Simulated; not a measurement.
Ge in space group Ia-3 (No. 206; Ge on 16c) at seven volumes, r²SCAN (plane waves, PAW), atoms relaxed at each in a fixed cubic cell. One row is withheld.

```csv
V (Å³/atom),P (GPa)
19.219,7.74
19.852,4.78
20.486,2.19
21.120,0.00
21.753,-1.85
22.387,?
23.020,-4.72
```

Question: Fit the shown pressures and predict the withheld one.

Answer: Third-order Birch–Murnaghan: P = (3/2)B₀(x^(7/2) − x^(5/2))[1 + (3/4)(B′ − 4)(x − 1)] with x = (V₀/V)^(2/3). Least squares on the six rows gives V₀ = 21.124 Å³/atom, B₀ = 66.57 GPa, B′ = 4.43. At V = 22.387, x = 0.9620 and P = -3.40 GPa. The run itself gave -3.41 GPa.

The first step of the workflow began from a Materials Project structure, measured or hypothetical; the Crystallography Open Database copy checked does not list it. It is not the phase usual at ambient conditions (space group No. 227). Symmetry was held in the r²SCAN relaxation; its stability against distortions is not shown here.

Potentials: the earlier of the program's two PAW sets. The files were generated under PBE; for other functionals the program regenerates the frozen cores, and for LDA and PBEsol the local potential too.
